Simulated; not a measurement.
The relaxed structure here is a generated cell of CoO: the first start was made by placing the elements on the sites of a structure type, and the end was not matched to a known phase here, so it may be hypothetical. Known forms of CoO include space group No. 225.

The end point of a relaxation of CoO. These are PBEsol (plane waves to 420 eV, PAW, scalar-relativistic) values and carry that method's errors.

```cif
data_Co2O2
_chemical_formula_sum 'Co2 O2'
_space_group_name_H-M_alt 'P 1'
_space_group_IT_number 1
_cell_length_a 2.96007
_cell_length_b 2.96007
_cell_length_c 4.11770
_cell_angle_alpha 90.000
_cell_angle_beta 90.000
_cell_angle_gamma 90.000
loop_
_space_group_symop_operation_xyz
  'x, y, z'
loop_
_atom_site_label
_atom_site_type_symbol
_atom_site_fract_x
_atom_site_fract_y
_atom_site_fract_z
_atom_site_occupancy
Co1 Co 0.50000 0.00000 0.72229 1
Co2 Co 0.00000 0.50000 0.27771 1
O1 O 0.50000 0.00000 0.22760 1
O2 O 0.00000 0.50000 0.77240 1
```

Q: Find the space group and the Wyckoff positions (tolerance 0.01 Å).

A: Space group P4/nmm, origin choice 1 (No. 129); a = b = 2.9601 Å, c = 4.1177 Å, α = β = γ = 90.00°

```csv
atom,site,symmetry,x,y,z
Co,2c,4mm,0.0000,0.5000,0.2777
O,2c,4mm,0.5000,0.0000,0.2276
```

Q: Give the shortest distances between elements (the closest pairs, up to four, under 3.6 Å).

A: Co–O 2.04 Å; Co–Co 2.78 Å; O–O 2.81 Å.

The volume per atom comes out as 9.02 Å³ and the band gap comes out as no gap (metallic). The density of states at the Fermi level comes out as about 1.8 states/eV/atom (0.05 eV Fermi–Dirac broadening, 16×16×11 k-mesh) and the magnetic moment comes out as net 1.41 μB/atom, ferromagnetic.

Spin state reached: ferromagnetic (net 1.41 μB/atom), from parallel starting moments; other spin orders were not run from this start. Real CoO is an antiferromagnetic insulator. The d or f electrons are treated with no Hubbard U. A magnetic insulating state can be missed without it.

The run could not lower the symmetry of its start; a shaken copy of this end point relaxes with PBEsol to C2/c (No. 15) at a tolerance of 0.01 Å, Cmce (No. 64) at 0.1 Å, 0.05 eV/atom lower.
